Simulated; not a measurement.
**Relaxation: PaBr₄**

Run with:

```bash
dft run input.yaml --threads 2 --pin off --max-ram 3584MiB --backend cpu --events-out ev --progress --plain --runs-dir out
```

The input file (plane waves):

```yaml
crystal:
  lattice:
    - [-4.436092, 4.436092, 3.961609]
    - [4.436092, -4.436092, 3.961609]
    - [4.436092, 4.436092, -3.961609]
  atoms:
    - { symbol: Br, position: [0.352, 0.795, 0.557] }
    - { symbol: Br, position: [0.795, 0.738, 0.443] }
    - { symbol: Br, position: [0.738, 0.795, 0.943] }
    - { symbol: Br, position: [0.795, 0.352, 0.057] }
    - { symbol: Br, position: [0.648, 0.205, 0.443] }
    - { symbol: Br, position: [0.205, 0.648, 0.943] }
    - { symbol: Br, position: [0.262, 0.205, 0.057] }
    - { symbol: Br, position: [0.205, 0.262, 0.557] }
    - { symbol: Pa, position: [0.125, 0.875, 0.25] }
    - { symbol: Pa, position: [0.875, 0.125, 0.75] }
  symmetry: { tolerance: 0.0003 }
kpoints:
  mp_grid: { grid: [6, 6, 6], shift: [0, 0, 0] }
magnetization:
  spin_polarized: false
scf:
  occupations: { method: cold, width: 0.2801 }
  lower_state_search: "off"
hamiltonian:
  pseudopotentials: { kind: paw }
  xc: r2scan
basis:
  ecutwfc: 500
  fft_grid_basis: typed
relax:
  max_steps: 40
  cell: { p_target: 0.0 }
  f_tol: 0.03
output:
  forces: true
  stress: true
  eigenvalues: true
  bader: true
  populations: true
  elf: true
  write_potential: true
  volumetric_format: npy
  dos:
    e_range: [-12, 8]
    de: 0.05
    projected: { site_lists: { Br: [Br], Pa: [Pa] } }
  write_density: true
checkpoint:
  read: saved_state
```

Origin of the cell: a known structure type with other elements, at an estimated volume, so it need not be a known compound.

The saved state is a converged single point of the same cell.

Steps («new basis» is an SCF on plane waves selected anew at the same cell):

| step | ΔF (meV/atom) | max force component (eV/Å) | P (GPa) | volume (Å³) | SCF iterations | step was |
| --- | --- | --- | --- | --- | --- | --- |
| 1 | 0.0 | 0.215 | 0.81 | 311.84 | 10 | accepted |
| 2 | -4.1 | 0.025 | -0.64 | 323.89 | 8 | accepted |
| 3 | -4.5 | 0.088 | -0.13 | 317.75 | 7 | accepted |
| 4 | -5.2 | 0.017 | 0.02 | 319.13 | 7 | accepted |
| 5 | -5.2 | 0.004 | -0.02 | 319.11 | 7 | accepted |
| 6 | -5.2 | 0.000 | 0.00 | 318.80 | 7 | accepted |
| 7 | -5.3 | 0.000 | 0.00 | 318.80 | 6 | new basis |

Before:

Space group I4_1/amd (No. 141); the run's cell has a = 7.420 Å, b = 7.420 Å, c = 7.420 Å, α = 106.56°, β = 106.56°, γ = 115.46°. Shortest distances: Br–Pa 2.80 Å, Br–Br 3.40 Å.

After:

Space group I4_1/amd (No. 141); the run's cell has a = 7.467 Å, b = 7.467 Å, c = 7.467 Å, α = 107.11°, β = 107.11°, γ = 114.30°. Shortest distances: Br–Pa 2.83 Å, Br–Br 3.34 Å.

```yaml
crystal:
  lattice:
    - [-4.43585, 4.43585, 4.05050]
    - [4.43585, -4.43585, 4.05050]
    - [4.43585, 4.43585, -4.05050]
  atoms:
    - { symbol: Br, position: [0.36399, 0.80205, 0.56194] }
    - { symbol: Br, position: [0.80205, 0.74011, 0.43806] }
    - { symbol: Br, position: [0.74011, 0.80205, 0.93806] }
    - { symbol: Br, position: [0.80205, 0.36399, 0.06194] }
    - { symbol: Br, position: [0.63601, 0.19795, 0.43806] }
    - { symbol: Br, position: [0.19795, 0.63601, 0.93806] }
    - { symbol: Br, position: [0.25989, 0.19795, 0.06194] }
    - { symbol: Br, position: [0.19795, 0.25989, 0.56194] }
    - { symbol: Pa, position: [0.12500, 0.87500, 0.25000] }
    - { symbol: Pa, position: [0.87500, 0.12500, 0.75000] }
```

```yaml
Free_energy_lowered_by: 5.3 meV/atom
Volume_change: 2.23 %
Final_pressure: 0.00 GPa
Relaxation_steps_listed: 7
```

Caveats: no spin-orbit coupling, though heavy elements are present; the relaxation held the start's symmetry, so the end may be a saddle point; wide smearing.

Time: 6.5 min on 2 threads of Arm Neoverse V1 (shared host), peak memory 1.8 GiB, from a saved density.
